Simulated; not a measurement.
**CrPdN₂: competing structures**

Level of theory: DFT PBE, scalar-relativistic, plane waves, PAW. All cells share a 420 eV cutoff and Γ-centred k meshes spaced at most about 0.3 Å⁻¹ (about 0.25 or finer for metals, 2π included). Spin is collinear in cells that carry moments; the others ran without spin or lost their moments.

Energies over the elements count from the elements' standard structures at the same level (N₂ as a molecule), with no fitted energy shifts.

All energies are static (0 K, no zero-point motion). Only the structures computed here compete, so a lower one can exist. The k mesh leaves some 4 meV/atom of noise in the energy of each metallic cell. A magnetic state wasn't ruled out in cells without spin, among them P3m1. Another magnetic order may lie lower.

Invented guesses were relaxed alike, and ends that match in structure, energy and magnetic state were merged. ΔE counts from the first row. Coordination counts N atoms around Cr and Pd (those within 1.25 times the shortest such distance or 1.15 times the sum of covalent radii).

```
#         reached from         type and space group  atoms  Å³/atom  coordination  ΔE (meV/atom)  gap on mesh (eV)           moments
1   MnAgO2 type (R-3m)  delafossite, R-3m (No. 166)      4     10.4    Cr 6, Pd 2              0              0.00  parallel, 0.7 μB
2  ZnCdS2 type (P-4m2)              P-4m2 (No. 115)      4     11.6    Cr 4, Pd 4              9              0.00  parallel, 0.5 μB
3   ScCuS2 type (P3m1)               P3m1 (No. 156)      4     10.4    Cr 6, Pd 1            223              0.00              none
```

The lowest: Space group R-3m (No. 166), trigonal, a = 2.778 Å, c = 18.602 Å. Cr is surrounded by 6 N at 1.95 Å; Pd has 2 N at 1.98 Å; around N lie 3 Cr at 1.95 Å and 1 Pd at 1.98 Å. Its energy over the elements is +0.04 eV/atom. A positive value: parting into the elements would lower its energy. An observed structure of this formula, if there is one, may be missing.

Space group R-3m:H (No. 166). a = 2.778 Å, b = 2.778 Å, c = 18.602 Å, α = 90.00°, β = 90.00°, γ = 120.00°
```
atom  site  symmetry       x       y       z
  Cr    3a       -3m  0.0000  0.0000  0.0000
  Pd    3b       -3m  0.6667  0.3333  0.8333
   N    6c        3m  0.6667  0.3333  0.7267
```

The second: Space group P-4m2 (No. 115), tetragonal, a = 3.101 Å, c = 4.820 Å. Cr has 4 N at 1.81 Å; around Pd lie 4 N at 2.14 Å; N has 2 Cr at 1.81 Å and 2 Pd at 2.14 Å. Counting N atoms around Cr and Pd, the first has Cr 6, Pd 2 and the second has Cr 4, Pd 4. Cells relaxed within their symmetry can be saddle points. Some candidate types were left out of the draw beforehand, so a known form may be missing.
